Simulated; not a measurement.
With HSE06 (plane waves, PAW), HfO2 in the fluorite structure (Fm-3m) relaxes to a = 5.056 Å. Hf has 8 nearest neighbours from 2.19 Å (cubic); O has 4 nearest neighbours from 2.19 Å (tetrahedral).

It is gapped at this level: 5.41 eV (direct). The valence maximum lies at X and the conduction minimum at X (3 equivalent valleys).

The bulk modulus is 271 GPa. Bader charges are Hf +2.81, O -1.41 e.

This is a known high-temperature phase of the composition, computed here at zero pressure and temperature. The HSE06 relaxation kept the symmetry of its start; whether a distortion lowers the energy is not shown. No spin polarisation was allowed. The hybrid was solved on a coarse mesh, the path and, where they were found, the r²SCAN edge points; its band edges are the extreme levels among these. Scalar-relativistic: spin–orbit coupling is off unless named, which matters more the heavier the elements.

Potentials: the later of the program's two PAW sets.
